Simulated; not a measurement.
Single run: FeSb

Input:

```yaml
crystal:
  lattice:
    - [5.58637305, 2.79318653, 2.79318653]
    - [2.79318653, 5.58637305, 2.79318653]
    - [2.79318653, 2.79318653, 5.58637305]
  atoms:
    - { symbol: Fe, position: [0.0, 0.0, 0.0], spin: 3.2 }
    - { symbol: Fe, position: [0.5, 0.5, 0.5], spin: 3.2 }
    - { symbol: Sb, position: [0.25, 0.25, 0.25] }
    - { symbol: Sb, position: [0.75, 0.75, 0.75] }
kpoints:
  mp_grid: { grid: [5, 5, 5], shift: [0, 0, 0] }
magnetization:
  spin_polarized: true
  spin_orbit: true
scf:
  occupations: { method: fermi_dirac }
  max_iter: 75
hamiltonian:
  pseudopotentials: { kind: nc }
  xc: lda
  hubbard:
    projectors: all-electron-ortho-atomic
    sites: [{ species: Fe, l: d, u_eff: 4.05 }]
basis:
  ecutwfc: 420
output:
  forces: true
  stress: true
  eigenvalues: true
```

Run with:

```bash
dft run input.yaml --threads 1 --pin off --max-ram 2560MiB --backend cpu --events-out ev --progress --plain --runs-dir out
```

Origin of the cell: a known structure type with other elements, at an estimated volume, so it need not be a known compound.

Output:

```
Error: 2 input errors — fix all and re-run
  1. inconsistent input (magnetization.spin_orbit, magnetization.noncollinear): true requires noncollinear: true — spin–orbit coupling acts on 2-spinor wavefunctions; set both flags
  2. inconsistent input (magnetization.spin_orbit, hamiltonian.pseudopotentials.kind): true requires a fully-relativistic hamiltonian.pseudopotentials.kind (nc_fr or paw_fr), or kind: all_electron without datasets and paw, which then solves Dirac's equation on LAPW. paw_fr resolves this project's PAW files (source: dft) by j as it reads them
```

Question: What went wrong?

Answer: It holds spin-orbit coupling on scalar files: `magnetization` typed as { spin_polarized: true, spin_orbit: true }; `hamiltonian.pseudopotentials` typed as { kind: nc }. The input was rejected before any iteration.

The run behind this (4 atoms in its input) lasted 0.02 s of wall time on one thread (processor not recorded). The program was a development build.
